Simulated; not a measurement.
AgYS2 as one 4-atom ordering (R-3m) on the rocksalt lattice, relaxed with r2SCAN, was run in a plane-wave code under altered settings. All numbers are computed, without spin polarisation but where a row says otherwise.

```yaml
crystal:
  lattice:
    - [2.00289, 1.15637, 6.17235]
    - [-2.00289, 1.15637, 6.17235]
    - [0.00000, -2.31273, 6.17235]
  atoms:
    - { symbol: Ag, position: [0.00000, 0.00000, 0.00000] }
    - { symbol: Y, position: [0.50000, 0.50000, 0.50000] }
    - { symbol: S, position: [0.24687, 0.24687, 0.24687] }
    - { symbol: S, position: [0.75313, 0.75313, 0.75313] }
```

The base run's other keys:
```yaml
kpoints:
  mp_grid: { grid: [4, 4, 4] }
hamiltonian:
  xc: hse06
scf:
  occupations: { method: fixed }
  n_extra_bands: 5
```

It takes 15 iterations with 1683 plane waves at 420 eV and 13 k points, and leaves a mean stress of +0.07 GPa. The gap over this mesh is 3.028 eV.

Outcomes, with energy and stress as changes against the base:
```tsv
setting	outcome	ΔF (meV/atom)	Δ mean stress (GPa)	gap on the mesh (eV)	iterations
PBE hybrid, exx coeff 0.2, omega 0.2078 1/Å	converged	–	+0.1	2.821	14
PBE hybrid, exx coeff 1.5, omega 0.3 1/Å	refused	–	–	–	–
basis.ecutwfc: 250	converged, warned	+350	0.0	3.057	17
basis.ecutrho_ratio: 2	converged, warned	+0.1	0.0	3.028	15
```
A dash marks a value that wasn't obtained or can't be compared. Stress is positive in compression.

- PBE hybrid, exx coeff 0.2, omega 0.2078 1/Å. That is 20 % exact exchange, screened with ω = 0.2078 1/Å, against HSE06's 25 % screened at 0.208 1/Å. The mean stress moves by +0.1 GPa and the gap on the mesh by -0.207 eV (to 2.821). Totals of different functionals aren't comparable.
- PBE hybrid, exx coeff 1.5, omega 0.3 1/Å. The input is refused before any iteration. Error: invalid value for `hamiltonian.xc.exx.coeff`: must be finite and in (0, 1]; got 1.5
- basis.ecutwfc: 250. 783 plane waves in place of 1683. The free energy moves by +350 meV an atom, the mean stress by 0.0 GPa and the gap on the mesh by +0.029 eV (to 3.057). The basis is too small: these are errors of the cutoff. Warned: cutoff below recommended.
- basis.ecutrho_ratio: 2. Energy, stress and gap stay within 1 meV an atom, 0.1 GPa and 0.005 eV of the base. The result hardly depends on this setting here. Warned: cutoff below recommended.

Within 1 meV an atom, 0.1 GPa and 0.005 eV of the base stay: basis.ecutrho_ratio: 2.

Spin-orbit coupling is left out.

The stress of a hybrid is loosely converged in these runs.

The meshes of the hybrids are coarse, so their gaps aren't converged to the digits shown.

Timing: 4 of the runs behind this (inputs of 4 atoms) took 10 to 21 s of wall time each, on 4 threads (processor not recorded). Of these: HSE06 single point, 21 s. Launch command: `dft run input.yaml --threads 4 --pin off --max-ram 3686MiB --backend cpu --events-out ev --progress --plain --runs-dir out`. The program was a development build.
